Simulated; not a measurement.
NbB:
```xyz
4
Lattice="3.0926 0.0000 0.0000 -1.5463 2.6782 0.0000 0.0000 0.0000 32.0000" Properties=species:S:1:pos:R:3 pbc="T T F"
B      0.0000     1.7855    16.0000
B      1.5463     0.8927    16.0000
Nb     0.0000     0.0000    17.5222
Nb     0.0000     0.0000    14.4778
```
The layer is periodic in x and y and isolated along z.

Relaxed with r²SCAN+D4. Special points in fractions of this cell's reciprocal vectors: Γ (0.000, 0.000, 0.000); M (0.500, 0.000, 0.000); K (0.333, 0.333, 0.000).

List the band energies nearest the Fermi level at these points for DFT-r²SCAN+D4 with PAW potentials.

In eV from the Fermi level; about four levels below and three above (degenerate sets whole), none deeper than 8.9 eV; points with the same levels are listed once.

```json
[
 {"k": "Γ", "below": "-0.53 -0.53 -0.53 -0.21", "above": "0.01 0.01 1.88"},
 {"k": "M", "below": "-5.55 -4.47 -3.80 -3.14", "above": "0.31 0.54 1.67"},
 {"k": "K", "below": "-0.98 -0.98 -0.31 -0.31", "above": "1.65 2.71 4.20 4.20"}
]
```

Space group P6/mmm (hexagonal MBene M2B2-type). The layer was typed in or built on a layer type; whether it exists free-standing was not checked. Symmetry was held in the r²SCAN+D4 relaxation; whether a distortion lowers the energy is not shown. The run is not spin-polarised. Scalar-relativistic: spin–orbit coupling is off unless named, which matters more the heavier the elements.

Potentials: the later of the program's two PAW sets.
